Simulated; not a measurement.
InP:
```xyz
8
Lattice="7.1744 0.0000 0.0000 0.0000 7.1744 0.0000 0.0000 0.0000 4.1630" Properties=species:S:1:pos:R:3 pbc="T T T"
In     2.3088     4.8656     0.0000
In     4.8656     2.3088     0.0000
In     5.8960     5.8960     2.0815
In     1.2784     1.2784     2.0815
P      2.2907     2.2907     0.0000
P      4.8837     4.8837     0.0000
P      1.2965     5.8779     2.0815
P      5.8779     1.2965     2.0815
```

Tensor components refer to the Cartesian frame of this cell.

Give the high-frequency dielectric tensor and the Born effective charge tensors of the independent atoms from DFPT, plane-wave PAW PBEsol.


ε∞:
```
10.5  0.00  0.00
0.00  10.5  0.00
0.00  0.00  10.3
```
Z* of atom 1 (In), rows: field, columns: displacement, in e:
```
 2.42  -0.57   0.00
-0.57   2.42   0.00
 0.00   0.00   2.27
```
Z* of atom 5 (P), rows: field, columns: displacement, in e:
```
-2.42  -0.36   0.00
-0.36  -2.42   0.00
 0.00   0.00  -2.27
```


Space group P4_2/mnm. The start of the workflow was typed in or built on a structure type; neither database checked (COD, Materials Project) lists it. It is not the phase usual at ambient conditions (space group No. 216). Symmetry was held in the PBEsol relaxation; of distortions, only those at the zone centre were tested. The volume moved by 20 % from the start of the relaxation. Scalar-relativistic: spin–orbit coupling is off unless named, which matters more the heavier the elements.

Potentials: the later of the program's two PAW sets.
